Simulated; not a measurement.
Input file for the program:

Input:
```yaml
crystal:
  lattice:
    - [-2.1951030728, 2.1951030728, 5.0516291979]
    - [2.1951030728, -2.1951030728, 5.0516291979]
    - [2.1951030728, 2.1951030728, -5.0516291979]
  atoms:
    - { symbol: La, position: [0.0, 0.0, 0.0] }
    - { symbol: Ge, position: [0.6242055365, 0.6242055365, 0.0] }
    - { symbol: Ge, position: [0.3757944635, 0.3757944635, 0.0] }
    - { symbol: Pd, position: [0.25, 0.75, 0.5] }
    - { symbol: Pd, position: [0.75, 0.25, 0.5] }
kpoints:
  mp_grid: { grid: [13, 13, 13] }
  band_path:
    path:
      - [[0.0, 0.0, 0.0], [0.0, 0.0, 0.5], [0.25, 0.25, 0.25], [0.0, 0.5, 0.0], [0.0, 0.0, 0.0], [0.5, 0.5, -0.5], [0.2972048818, 0.7027951182, -0.2972048818]]  # Γ-X-P-N-Γ-M-S
      - [[-0.2972048818, 0.2972048818, 0.2972048818], [0.0, 0.0, 0.0]]  # S_0-Γ
      - [[0.0, 0.0, 0.5], [-0.0944097636, 0.0944097636, 0.5]]  # X-R
      - [[0.5, 0.5, -0.0944097636], [0.5, 0.5, -0.5]]  # G-M
    npoints: 12
hamiltonian:
  xc: r2scan
  pseudopotentials: { kind: paw }
scf:
  n_extra_bands: 10
  convergence: { dr2_threshold: 0.0000000001 }
  occupations: { method: gaussian, width: 0.05 }
checkpoint: { write: metal.run }
output:
  forces: true
  stress: true
  eigenvalues: true
  cutoff_correction: 700 eV
  dos:
    e_range: [-15.0, 12.0]
    de: 0.05
    nscf_kmesh: { grid: [20, 20, 20] }
    projected: { site_lists: { cell: [Ge, La, Pd] } }
```

Output (shortened):

```
La: projections on atomic orbitals take those of the free atom [Kr 4d10] 4f0 5s2 5p6 5d1 6s2, of charge +0.00 (hamiltonian.pseudopotentials.projection_atoms) …
Pseudopotential: La, paw, valence charge 11
Pseudopotential: Ge, paw, valence charge 14
Pseudopotential: Pd, paw, valence charge 18
Functional definition: r2SCAN
Crystal: 5 atoms, lattice volume = 97.365 Å³
Basis set: ecut = 500 eV, 2455 PW (Γ), exchange–correlation on 180×180×180 points (64 copies of the dense FFT grid, shifted against one another)
Bands: 48, of which v1, the nominal top of the filled ones, is band 38 counted from 1 (37 counted from 0)
Symmetry: 16 space group operations
Space group: I4/mmm (ITA 139), of the structure as read, at distance tolerance 4.6e-5 Å
k-points: 196 of 2197
SCF iter   1: F=—  HF=-28846.398543 eV  |F-HF|=—  |Δ(HF+E_count)|=         —  Δρ=1.42e-2  dr2=3.38e-1  dr2_τ=2.93e-2  ethr=1.77e-3  ⟨swp⟩=5.6  Hψ=32361  notcnv=0  defer=126
preconditioner: auto → Kerker (q_TF=auto, 2.612 Å⁻¹)
SCF iter   2: F=—  HF=-28846.434125 eV  |F-HF|=—  |Δ(HF+E_count)|=   3.56e-2  Δρ=6.48e-3  dr2=6.34e-2  dr2_τ=4.01e-3  ethr=4.51e-4  ⟨swp⟩=2.9  Hψ=15984  notcnv=0  defer=591
SCF iter   3: F=—  HF=-28846.425678 eV  |F-HF|=—  |Δ(HF+E_count)|=   8.45e-3  Δρ=2.82e-3  dr2=2.09e-2  dr2_τ=4.38e-4  ethr=8.45e-5  ⟨swp⟩=3.2  Hψ=14331  notcnv=0  defer=591
SCF iter   4: F=—  HF=-28846.422392 eV  |F-HF|=—  |Δ(HF+E_count)|=   3.29e-3  Δρ=9.42e-4  dr2=1.05e-3  dr2_τ=6.00e-5  ethr=2.78e-5  ⟨swp⟩=2.7  Hψ=14643  notcnv=0  defer=591
SCF iter   5: F=—  HF=-28846.422448 eV  |F-HF|=—  |Δ(HF+E_count)|=   5.55e-5  Δρ=4.39e-4  dr2=3.21e-4  dr2_τ=1.79e-5  ethr=1.39e-6  ⟨swp⟩=2.0  Hψ=16144  notcnv=0  defer=592
SCF iter   6: F=—  HF=-28846.422357 eV  |F-HF|=—  |Δ(HF+E_count)|=   9.13e-5  Δρ=1.51e-4  dr2=3.60e-5  dr2_τ=9.36e-7  ethr=4.28e-7  ⟨swp⟩=2.0  Hψ=14435  notcnv=0  defer=592
SCF iter   7: F=—  HF=-28846.422372 eV  |F-HF|=—  |Δ(HF+E_count)|=   1.55e-5  Δρ=6.94e-5  dr2=1.35e-5  dr2_τ=4.94e-7  ethr=4.81e-8  ⟨swp⟩=2.0  Hψ=14970  notcnv=0  defer=592
SCF iter   8: F=—  HF=-28846.422370 eV  |F-HF|=—  |Δ(HF+E_count)|=   2.19e-6  Δρ=2.22e-5  dr2=1.08e-6  dr2_τ=6.54e-9  ethr=1.79e-8  ⟨swp⟩=2.2  Hψ=11617  notcnv=0  defer=592
SCF iter  12: F=-28846.422306 eV  HF=-28846.422306 eV  |F-HF|=1.46e-11  |Δ(HF+E_count)|=  1.82e-11  Δρ=1.73e-7  dr2=3.59e-11  dr2_τ=2.37e-12  ethr=1.00e-12  ⟨swp⟩=8.6  Hψ=40125  notcnv=0
SCF 1 converged in 12 iterations: F = -28846.422306 eV  dr2 = 3.59e-11
NSCF: frozen V_eff on 112 k-points
NSCF: frozen V_eff on 641 k-points
SCF converged after 12 iterations
Free energy (F): -28846.422306 eV
Harris-Foulkes:  -28846.422306 eV  (|F-HF|=1.46e-11)
Internal energy: -28846.419402 eV  (E = F + TS)
E sigma→0 (E₀):  -28846.420854 eV
Entropy (-TS):   -0.002904 eV (-0.581 meV/atom)
Estimated correction to a cutoff of 700 eV: -0.014582 eV
Fermi energy:    14.537101 eV
--- Per-component energies (eV) ---
  E_band       = -667.570366
  E_kinetic    = 1446.990151
  E_local      = -9897.557868  (includes V_loc(G=0)·N_el)
  E_nonlocal   = 1367.866906
  E_hartree    = 4270.452118
  E_xc         = -593.390742
  E_vxc        = -766.032499  (∫ρ·V_xc dr)
  E_paw        = -17050.633698  (= ΣΔE_a)
  E_vpaw       = -1410.752004  (= ΣTr[D̂ρ^β])
  E_aug_tail   = 0.000241  (compensation charges beyond the density's cutoff)
  E_vtau       = 51.010894  (kinetic-family band-sum trace: ∫τ·v_τ [+ j·A + Jᵃ·Aᵃ] dr)
  E_ewald      = -8387.139319
  E_core_change = -3.007192  (= ΣΔE_core)
  E_smearing   = -0.002904  (= −TS)
  E_closure    = 0.000000  (closes the sum)
  Σ components = -28846.422306   (vs F -28846.422306, Δ=0.00e0)
  [band-id]    e_kinetic+e_local+e_nonlocal+2·e_hartree+e_vxc+e_vpaw+e_augmentation_tail+e_vtau = -667.569943   (vs E_band -667.570366, Δ=4.23e-4)
--- Forces (eV/Å), atoms counted from 1 ---
  atom   1  La     0.00000000     0.00000000     0.00000000
  atom   2  Ge     0.00000000     0.00000000     0.00015028
  atom   3  Ge     0.00000000     0.00000000    -0.00015028
  atom   4  Pd     0.00000000     0.00000000     0.00000000
  atom   5  Pd     0.00000000     0.00000000     0.00000000
  max |Σ_I F_I| component: 2.08e-17 eV/Å
--- Stress (GPa, compression-positive) ---
       -0.004439       0.000000       0.000000
        0.000000      -0.004439       0.000000
        0.000000       0.000000      -0.003863
  P = ⅓ Tr σ = -0.0042 GPa (-0.042 kbar)
--- Band table (eV; the first three rows and the last of 196) ---
  k-point 0: bands = ["-72.4937", "-72.4863", "-37.4234", "-37.4234", "-37.4151", "-37.4033", "-37.3660", "-37.3660", "-19.2026", "-10.4597", "-10.3801", "-10.3801", "-10.3103", "-10.3025", "-10.3013", "-10.3001", "-10.3001", "-10.2856", "-10.2577", …
  k-point 1: bands = ["-72.4935", "-72.4865", "-37.4238", "-37.4198", "-37.4148", "-37.4036", "-37.3697", "-37.3657", "-19.2012", "-10.4597", "-10.3804", "-10.3803", "-10.3102", "-10.3025", "-10.3014", "-10.3002", "-10.3002", "-10.2858", "-10.2576", …
  k-point 2: bands = ["-72.4929", "-72.4871", "-37.4249", "-37.4138", "-37.4099", "-37.4045", "-37.3799", "-37.3649", "-19.1975", "-10.4598", "-10.3812", "-10.3808", "-10.3099", "-10.3025", "-10.3013", "-10.3003", "-10.3003", "-10.2862", "-10.2572", …
  k-point 195: bands = ["-72.4936", "-72.4864", "-37.4226", "-37.4226", "-37.4151", "-37.4034", "-37.3669", "-37.3669", "-19.1999", "-10.4604", "-10.3821", "-10.3819", "-10.3133", "-10.2994", "-10.2984", "-10.2982", "-10.2966", "-10.2904", "-10.2561", …
```

Cost: about 297 core-seconds (a rough figure) on shared cores.

The workflow started from a Materials Project entry (that database holds measured and hypothetical structures alike); the Crystallography Open Database copy checked does not list it. Its standing as an ambient phase is unchecked. The cell was relaxed with r²SCAN under the symmetry of its start; its stability against distortions is not shown here. No spin polarisation was allowed. Scalar-relativistic: spin–orbit coupling is off unless named, which matters more the heavier the elements.

Potentials: the later of the program's two PAW sets.

The program is a plane-wave DFT code.
